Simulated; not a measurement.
GaP:
```xyz
2
Lattice="0.0000 2.7194 2.7194 2.7194 0.0000 2.7194 2.7194 2.7194 0.0000" Properties=species:S:1:pos:R:3 pbc="T T T"
Ga     0.0000     0.0000     0.0000
P      4.0792     4.0792     4.0792
```

This is the PBEsol-relaxed structure.

Q: All from the unnamed program at the PBEsol level (PAW), unless another level is named. Give the band gap.

A: 1.45 eV (indirect).

Q: Predict the gap with spin–orbit coupling.

A: 1.42 eV.

Q: Next, the conduction-band minimum?

A: on the Γ–X line, 86 % of the way from Γ (6 equivalent valleys).

Space group F-43m (zinc blende). Symmetry was held in the PBEsol relaxation. Scalar-relativistic: spin–orbit coupling is off unless named, which matters more the heavier the elements.

Potentials: the earlier of the program's two PAW sets. The files were generated under PBE; for other functionals the program regenerates the frozen cores, and for LDA and PBEsol the local potential too.
